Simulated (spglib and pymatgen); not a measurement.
# CsSnBr3: a form to analyse

```cif
data_Br3CsSn
_chemical_formula_sum 'Cs1 Sn1 Br3'
_space_group_name_H-M_alt 'Pm-3m'
_space_group_IT_number 221
_space_group_name_Hall '-P 4 2 3'
_cell_length_a 5.83901
_cell_length_b 5.83901
_cell_length_c 5.83901
_cell_angle_alpha 90.000
_cell_angle_beta 90.000
_cell_angle_gamma 90.000
loop_
_atom_site_label
_atom_site_type_symbol
_atom_site_symmetry_multiplicity
_atom_site_Wyckoff_symbol
_atom_site_fract_x
_atom_site_fract_y
_atom_site_fract_z
_atom_site_occupancy
Cs1 Cs 1 a 0.00000 0.00000 0.00000 1
Sn1 Sn 1 b 0.50000 0.50000 0.50000 1
Br1 Br 3 c 0.00000 0.50000 0.50000 1
```

Q: Treat the ions as point charges Cs +1, Sn +2, Br -1: what are the Madelung potentials and the lattice sum per formula unit?

A: Ewald energy -30.52 eV per CsSnBr3 (-2945 kJ/mol). Potentials: Cs (1a) -6.64 V, Sn (1b) -15.26 V, Br (3c) 7.96 V (zero of potential: the cell average). This is the point-charge term alone, without repulsion, polarisation or covalency.

The structure is the DFT-relaxed one (GGA, GGA+U or r2SCAN) of Materials Project entry mp-27214. By spglib and pymatgen, symprec 0.01 Å.
